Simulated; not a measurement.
BP in space group P6_3/mmc (No. 194; B on 2c, P on 2d) under volume change, plane-wave PAW r²SCAN+D4, shape and atoms relaxed at each volume.

```
V (Å³/atom)  E − E(relaxed) (meV/atom)  P (GPa)  gap on the k-mesh (eV)
-----------  -------------------------  -------  ----------------------
16.055                            10.0     2.27                    0.69
16.584                             4.1     1.36                    0.74
17.114                             0.9     0.59                    0.80
17.643                             0.0     0.00                    0.88
18.172                             0.8    -0.44                    0.97
18.702                             2.8    -0.74                    1.08
19.231                             5.7    -0.97                    1.16
```

### Question
What does a third-order Birch–Murnaghan fit give for V₀, B₀ and B′?

### Answer
V₀ = 17.66 Å³/atom, B₀ = 16.4 GPa, B′ = 8.2.

### Question
How does the gap respond to pressure near equilibrium?

### Answer
dE_g/d ln V ≈ 2.7 eV, so dE_g/dP = −(dE_g/d ln V)/B₀ ≈ -160 meV/GPa (for the gap sampled on this mesh).

The start of the workflow was typed in or built on a structure type; neither database checked (COD, Materials Project) lists it. It is not the phase usual at ambient conditions (space group No. 216). Symmetry was held in the r²SCAN+D4 relaxation; its stability against distortions is not shown here.

Potentials: the earlier of the program's two PAW sets. The files were generated under PBE; for other functionals the program regenerates the frozen cores, and for LDA and PBEsol the local potential too.
